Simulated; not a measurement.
CsCu₂ICl₂ in space group P2_1/m (No. 11; Pearson symbol mP12) at seven volumes, PBEsol in a plane-wave PAW code, shape and atoms relaxed at each. One row is withheld.

```json
[
 {"V (Å³/atom)": "25.215", "P (GPa)": "?", "gap on the k-mesh (eV)": "?"},
 {"V (Å³/atom)": "26.046", "P (GPa)": "1.02", "gap on the k-mesh (eV)": "2.16"},
 {"V (Å³/atom)": "26.877", "P (GPa)": "0.45", "gap on the k-mesh (eV)": "2.13"},
 {"V (Å³/atom)": "27.709", "P (GPa)": "0.00", "gap on the k-mesh (eV)": "2.09"},
 {"V (Å³/atom)": "28.540", "P (GPa)": "-0.33", "gap on the k-mesh (eV)": "2.06"},
 {"V (Å³/atom)": "29.371", "P (GPa)": "-0.58", "gap on the k-mesh (eV)": "2.04"},
 {"V (Å³/atom)": "30.202", "P (GPa)": "-0.75", "gap on the k-mesh (eV)": "2.02"}
]
```

Question: Fit the shown pressures and predict the withheld one.

Answer: Third-order Birch–Murnaghan: P = (3/2)B₀(x^(7/2) − x^(5/2))[1 + (3/4)(B′ − 4)(x − 1)] with x = (V₀/V)^(2/3). Least squares on the six rows gives V₀ = 27.714 Å³/atom, B₀ = 12.76 GPa, B′ = 8.43. At V = 25.215, x = 1.0650 and P = 1.77 GPa. The run itself gave 1.75 GPa.

Question: Do the same for the gap.

Answer: A parabola in y = ln(V/V₀) gives E_g = 2.09 + (-1.0)y + (2)y² eV; at y = -0.0945 that is 2.21 eV. The run gave 2.21 eV.

The first step of the workflow began from a Materials Project structure, measured or hypothetical; the Crystallography Open Database copy checked does not list it. Whether it is the stable phase at ambient conditions was not checked. The cell was relaxed with PBEsol under the symmetry of its start; its stability against distortions is not shown here. No spin polarisation was allowed. Spin–orbit coupling is left out wherever it is not named.

Potentials: the later of the program's two PAW sets.
